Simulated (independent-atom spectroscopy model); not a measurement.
# MnBe₁₂: microprobe k-ratios

Material: MnBe₁₂, density 2.52 g/cm³ (from a DFT-relaxed cell). k-ratios are calculated against notional pure-element standards by Monte Carlo with 8000 tracks; absorption is included, secondary fluorescence is not, and H to Be give no line.

Input settings:

```yaml
task: "epma"
elements: ["Mn", "Be"]
counts: [1, 12]
density: 2.52   # g/cm^3
beam_energy: 15.0   # keV
take_off_angle: 40   # deg
```

Beam 15 keV at normal incidence, take-off angle 40°.

| line | mass share (%) | k-ratio | k / mass fraction | escaping fraction | mean depth (nm) |
| --- | --- | --- | --- | --- | --- |
| Mn Kα | 33.7 | 0.284 | 0.84 | 0.99 | 580 |

Run: 0.25 s of CPU time on 1 thread of Intel(R) Xeon(R) Processor @ 2.60GHz (shared host), peak memory 0.87 GiB. The time includes the standards where they had not yet been cached.
